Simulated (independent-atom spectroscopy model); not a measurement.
**Photoelectron survey of LaSi**

Material: LaSi, density 5.511 g/cm³ (from a cell in the Crystallography Open Database). Simulated survey. Each area is atoms × Dirac-Hartree-Slater cross section × dipole angular factor (unpolarised light) × TPP-2M mean free path, with flat transmission and tabulated elemental binding energies, so there are no chemical shifts. The TPP-2M gap parameter is set to 0, which shortens the paths if the solid is an insulator. Listed are full shells bound by more than 14 eV, with kinetic energy above 150 eV and area above 1 % of the strongest (a doublet is listed only if both partners pass the cuts on binding and kinetic energy, and then whole if its stronger partner passes 1 %); Auger lines and the 2s levels of N, O and F are left out, and shallow levels are bands in real solids.

Conditions: photon energy 1486.7 eV, 90° between source and analyser.

Peaks as binding energy (eV) (assignment, relative intensity): 16.8 (La 5p3/2, 3.5), 19.3 (La 5p1/2, 1.7), 34.3 (La 5s, 1.8), 99.2 (Si 2p3/2, 3.4), 99.8 (Si 2p1/2, 1.7), 102.5 (La 4d5/2, 25.8), 105.3 (La 4d3/2, 17.9), 149.7 (Si 2s, 7.1), 196.0 (La 4p3/2, 19.7), 205.8 (La 4p1/2, 9.5), 274.7 (La 4s, 8.1), 836.0 (La 3d5/2, 100.0), 853.0 (La 3d3/2, 67.5), 1128.0 (La 3p3/2, 30.9), 1209.0 (La 3p1/2, 11.7).

Problem. How do the shares of the listed intensity compare with the atomic fractions?

Solution. La: 96.1 % of the intensity, 50.0 % of the atoms; Si: 3.9 % of the intensity, 50.0 % of the atoms. Subshell cross sections and mean free paths differ from peak to peak.
